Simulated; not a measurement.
CuCl (zinc blende, space group No. 216) at seven volumes, DFT-PBE with PAW potentials, scaled uniformly. One row is withheld.

```json
[
 {"V (Å³/atom)": "18.156", "P (GPa)": "5.83", "gap on the k-mesh (eV)": "0.71"},
 {"V (Å³/atom)": "18.755", "P (GPa)": "3.52", "gap on the k-mesh (eV)": "0.65"},
 {"V (Å³/atom)": "19.353", "P (GPa)": "?", "gap on the k-mesh (eV)": "?"},
 {"V (Å³/atom)": "19.952", "P (GPa)": "-0.01", "gap on the k-mesh (eV)": "0.53"},
 {"V (Å³/atom)": "20.551", "P (GPa)": "-1.34", "gap on the k-mesh (eV)": "0.48"},
 {"V (Å³/atom)": "21.149", "P (GPa)": "-2.45", "gap on the k-mesh (eV)": "0.43"},
 {"V (Å³/atom)": "21.748", "P (GPa)": "-3.37", "gap on the k-mesh (eV)": "0.39"}
]
```

Task: Fit the shown pressures and predict the withheld one.

Result: P = (3/2)B₀(x^(7/2) − x^(5/2))[1 + (3/4)(B′ − 4)(x − 1)] with x = (V₀/V)^(2/3). Least squares on the six rows gives V₀ = 19.949 Å³/atom, B₀ = 48.7 GPa, B′ = 5.11. At V = 19.353, x = 1.0204 and P = 1.60 GPa. The run itself gave 1.59 GPa.

Task: Do the same for the gap.

Result: A parabola in y = ln(V/V₀) gives E_g = 0.53 + (-1.8)y + (1)y² eV; at y = -0.0303 that is 0.59 eV. The run gave 0.58 eV.

Space group F-43m (zinc blende). The cell was relaxed with PBE under the symmetry of its start; phonons on a q-mesh show no instability. The run is not spin-polarised.

Potentials: the later of the program's two PAW sets.
